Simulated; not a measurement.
An input:

Input:
```yaml
crystal:
  lattice:
    - [2.9795425123, 0.0, 0.0]
    - [-1.4897712561, 2.5803595073, 0.0]
    - [0.0, 0.0, 3.1669168987]
  atoms:
    - { symbol: B, position: [0.3333333333, 0.6666666667, 0.5], spin: 0.15 }
    - { symbol: B, position: [0.6666666667, 0.3333333333, 0.5], spin: 0.15 }
    - { symbol: Fe, position: [0.0, 0.0, 0.0], spin: 3.01 }
kpoints:
  mp_grid: { grid: [16, 16, 13] }
  band_path:
    path:
      - [[0.0, 0.0, 0.0], [0.5, 0.0, 0.0], [0.3333333333, 0.3333333333, 0.0], [0.0, 0.0, 0.0], [0.0, 0.0, 0.5], [0.5, 0.0, 0.5], [0.3333333333, 0.3333333333, 0.5], [0.0, 0.0, 0.5]]  # Γ-M-K-Γ-A-L-H-A
      - [[0.5, 0.0, 0.5], [0.5, 0.0, 0.0]]  # L-M
      - [[0.3333333333, 0.3333333333, 0.5], [0.3333333333, 0.3333333333, 0.0]]  # H-K
    npoints: 12
hamiltonian:
  xc: r2scan
  pseudopotentials: { kind: paw }
magnetization: { spin_polarized: true }
scf:
  n_extra_bands: 10
  convergence: { dr2_threshold: 0.0000000001 }
  occupations: { method: gaussian, width: 0.05 }
checkpoint: { write: metal.run }
output:
  forces: true
  stress: true
  eigenvalues: true
  cutoff_correction: 700 eV
  dos:
    e_range: [-15.0, 12.0]
    de: 0.05
    nscf_kmesh: { grid: [24, 24, 20] }
    projected: { site_lists: { cell: [B, Fe] } }
```

Question: How many symmetry operations and irreducible k-points will the run report?

Answer: 24 operations, 210 of 3328 k-points.

Question: With a cutoff of 500 eV, how many plane waves at Γ?

Answer: 635.

It took around 70 core-seconds (rough) on shared server cores.

Space group P6/mmm. The workflow started from an entry of the Crystallography Open Database (COD). Its standing as an ambient phase is unchecked. The cell was relaxed with r²SCAN under the symmetry of its start; its stability against distortions is not shown here. Magnetic state: ferromagnetic, chosen from 5 collinear starts compared on coarse meshes (ties went to the first, and starts can fall back to one state), not a proven ground state. Other orbital occupations within this spin state were not tried.

Potentials: the later of the program's two PAW sets.

The program is a plane-wave DFT code.
